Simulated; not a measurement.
Given:

SbSI (space group Pnma)

```xyz
12
Lattice="8.8836 0.0000 0.0000 0.0000 4.1100 0.0000 0.0000 0.0000 10.4939" Properties=species:S:1:pos:R:3 pbc="T T T"
Sb     5.3960     3.0825     3.9404
Sb     3.4876     1.0275     6.5535
Sb     7.9294     1.0275     9.1874
Sb     0.9542     3.0825     1.3065
S      7.5332     3.0825     0.4156
S      1.3505     1.0275    10.0784
S      5.7923     1.0275     5.6625
S      3.0913     3.0825     4.8314
I      0.1372     3.0825     7.1188
I      8.7464     1.0275     3.3752
I      4.3046     1.0275     1.8718
I      4.5790     3.0825     8.6221
```

Equation-of-state scan: isotropic scaling of the cell above, V₀ being its volume. The atoms relax within the cell's symmetry.

Calculation: r2SCAN (plane waves to 500 eV, PAW, scalar-relativistic). k mesh 3×7×3 (Γ-centred), Fermi-Dirac smearing 0.05 eV. The energy includes the smearing's −TS. Compression counts positive. With the shape held, the modulus is that of even scaling; a crystal free to change shape is softer. SbSI was relaxed with its symmetry unable to fall. Spin-orbit coupling is left out, though I and Sb are heavy. ΔE is measured from the relaxed starting cell.

The scan covers V/V₀ from 0.940 to 1.060 in 9 points.

Task: What pressure does the cell carry at V/V₀ = 0.940?

Result: 1.22 GPa.

Task: What is ΔE at V/V₀ = 1.060?

Result: 4.8 meV/atom.

Task: What is ΔE at V/V₀ = 0.940?

Result: 6.7 meV/atom.

(Under strain, the slope of the energy per volume gives the stress and its curvature an elastic modulus.)
